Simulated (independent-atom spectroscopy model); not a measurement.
**X-ray reflectivity of Co / MgO**

Calculated: specular X-ray reflectivity by Parratt recursion with Névot-Croce roughness and Henke factors; no beam divergence or background; θ is the grazing angle of incidence, not 2θ. Photon energy 6930.3 eV; layers from the top.

```
layer  density (g/cm³)  thickness (nm)  roughness of its top (nm)
   Co             8.64            5.48                       0.37
  MgO             3.58       substrate                       0.54
```

| θ (°) | log₁₀ R |
| --- | --- |
| 0.1 | 0.00 |
| 0.15 | -0.01 |
| 0.2 | -0.01 |
| 0.25 | -0.02 |
| 0.3 | -0.02 |
| 0.35 | -0.20 |
| 0.4 | -0.36 |
| 0.45 | -0.52 |
| 0.5 | -0.67 |
| 0.55 | -0.84 |
| 0.6 | -1.01 |
| 0.65 | -1.20 |
| 0.7 | -1.41 |
| 0.75 | -1.63 |
| 0.8 | -1.87 |
| 0.85 | -2.13 |
| 0.9 | -2.43 |
| 0.95 | -2.75 |
| 1 | -3.05 |
| 1.05 | -3.21 |
| 1.1 | -3.18 |
| 1.15 | -3.09 |
| 1.2 | -3.01 |
| 1.25 | -2.96 |
| 1.3 | -2.94 |
| 1.35 | -2.96 |
| 1.4 | -2.99 |
| 1.45 | -3.05 |
| 1.5 | -3.13 |
| 1.55 | -3.23 |
| 1.6 | -3.35 |
| 1.65 | -3.49 |
| 1.7 | -3.65 |
| 1.75 | -3.83 |
| 1.8 | -4.01 |
| 1.85 | -4.19 |
| 1.9 | -4.32 |
| 1.95 | -4.38 |
| 2 | -4.37 |
| 2.05 | -4.33 |
| 2.1 | -4.28 |
| 2.15 | -4.25 |
| 2.2 | -4.24 |
| 2.25 | -4.24 |
| 2.3 | -4.27 |
| 2.35 | -4.31 |
| 2.4 | -4.37 |
| 2.45 | -4.45 |
| 2.5 | -4.54 |
| 2.55 | -4.65 |

The reflectivity stays below one half from 0.4° on. Away from its ends the grid shows 2 minima deeper than 0.02 in log₁₀ R, and log₁₀ R is -4.6 at 2.55°.
